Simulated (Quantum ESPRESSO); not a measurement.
# CaClF (changed cell): field gradients at the nuclei

```
CELL_PARAMETERS angstrom
      3.91523     0.00000     0.00000
      0.00000     3.91523     0.00000
      0.00000     0.00000     6.70577
ATOMIC_POSITIONS crystal
  Ca 0.00000 0.50000 0.80297
  Ca 0.50000 0.00000 0.19703
  Cl 0.50000 0.00000 0.64191
  Cl 0.00000 0.50000 0.35809
  F  0.50000 0.50000 0.00000
  F  0.00000 0.00000 0.00000
```
The cell was made here from a computed Materials Project entry: strained by -2 % along the unique axis and by +1 % across it, atoms relaxed (PBE without dispersion, pw.x of a modified build of Quantum ESPRESSO, symmetry kept). The parent is CaClF in P4/nmm; whether this form has been observed was not checked. Stability against distortions was not tested.

Computed: field gradients by the PAW reconstruction of the field gradient on a scalar-relativistic PBE ground state (Quantum ESPRESSO, JTH datasets), 25 Ha, k-mesh 6×6×4 through Γ.

| site | site symmetry | Vzz (a.u.) | η_Q | ∣C_Q∣ (MHz) |
|---|---|---|---|---|
| Ca (atoms 1, 2) | 4mm | 0.042 | 0.00 | 0.40 (⁴³Ca) |
| Cl (atoms 3, 4) | 4mm | -0.170 | 0.00 | 3.26 (³⁵Cl) |
| F (atoms 5, 6) | -4m2 | 0.045 | 0.00 | – |

Quadrupole moments taken as inputs (sizes, barn, from the tables of PySCF and pymatgen): ⁴³Ca 0.0408, ³⁵Cl 0.0817.

Principal values are ordered |Vxx| ≤ |Vyy| ≤ |Vzz|, η = (Vxx − Vyy)/Vzz, and C_Q = eQVzz/h is given by its size. Cores are frozen. Against all-electron runs on small test molecules, this scheme's |Vzz| missed by −3 to −9 % on Cl, −6 to +4 % (−29 % in KF) on F. Ca had no test against all-electron runs.
